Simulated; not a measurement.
InPt3:
```
InPt3
1.0
    4.01430     0.00000     0.00000
    0.00000     4.01430     0.00000
    0.00000     0.00000     4.01430
In Pt
1 3
Direct
  0.00000   0.00000   0.00000
  0.00000   0.50000   0.50000
  0.50000   0.00000   0.50000
  0.50000   0.50000   0.00000
```

Relaxed with DFT-r²SCAN with PAW potentials. Indices refer to the conventional cell of Pm-3m, a = b = c = 4.014 Å, α = β = γ = 90.00°.

### Question
Simulate the powder diffraction pattern (Cu Kα, λ = 1.54184 Å; lines above 1 %) up to 2θ = 90°.

### Answer
Simulated powder pattern, Cu Kα, λ = 1.54184 Å (kinematic, ideal powder, no thermal factors, no anomalous dispersion; the 30 strongest lines at most, above 1 %, up to 2θ = 90°):

| 2θ (°) | d (Å) | I/Imax (%) | hkl |
|---|---|---|---|
| 22.14 | 4.014 | 3.6 | (100) |
| 31.52 | 2.839 | 3.2 | (110) |
| 38.86 | 2.318 | 100 | (111) |
| 45.17 | 2.007 | 49 | (200) |
| 50.86 | 1.795 | 1.9 | (210) |
| 56.12 | 1.639 | 1.4 | (211) |
| 65.80 | 1.419 | 32 | (220) |
| 79.13 | 1.210 | 39 | (311) |
| 83.40 | 1.159 | 12 | (222) |

The workflow started from a Materials Project entry (that database holds measured and hypothetical structures alike); the Crystallography Open Database files this formula in space group No. 221, but the cells were not matched. Whether it is the stable phase at ambient conditions was not checked. The cell was relaxed with r²SCAN under the symmetry of its start; whether a distortion lowers the energy is not shown. The run is not spin-polarised. Scalar-relativistic: spin–orbit coupling is off unless named, which matters more the heavier the elements.

Potentials: the earlier of the program's two PAW sets.
